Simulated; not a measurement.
Consider the following.

SiS2 (SiS2 type, space group Ibam)

```
CELL_PARAMETERS angstrom
     -3.00985     4.69651     2.77260
      3.00985    -4.69651     2.77260
      3.00985     4.69651    -2.77260
ATOMIC_POSITIONS crystal
  S  0.87942 0.80545 0.68487
  S  0.37942 0.69455 0.07397
  S  0.62058 0.30545 0.92603
  S  0.12058 0.19455 0.31513
  Si 0.75000 0.75000 0.00000
  Si 0.25000 0.25000 0.00000
```

In this cell atom 4 (S, nearest neighbour Si at 2.139 Å; its periodic images, 5.5 Å or more away, move with it) is moved by u·(1.000, 0.000, 0.000) + v·(0.000, 1.000, 0.000); the rest is frozen.

The numbers are results of PBEsol (plane waves to 420 eV, PAW, scalar-relativistic), not measurements. k mesh 7×7×7 (Γ-centred), Fermi-Dirac smearing 0.05 eV. Energies are smeared free energies. SiS2 was relaxed with its symmetry unable to fall. The zero of ΔE is the undisplaced structure. Axes are in Å.

The scan covers u from -0.530 to 0.530 Å in 5 points and v from -0.530 to 0.530 Å in 5 points.

In which direction of the plane is the atom held most weakly?

134° from u towards v.

Is the undisplaced position a minimum, a maximum or a saddle of this map?

A minimum.

What are the two principal curvatures of the energy at the centre?

1.7 and 18.9 eV/Å².

(For displaced atoms, the force is minus the slope of the energy, and its curvature is a force constant, which sets phonon frequencies.)
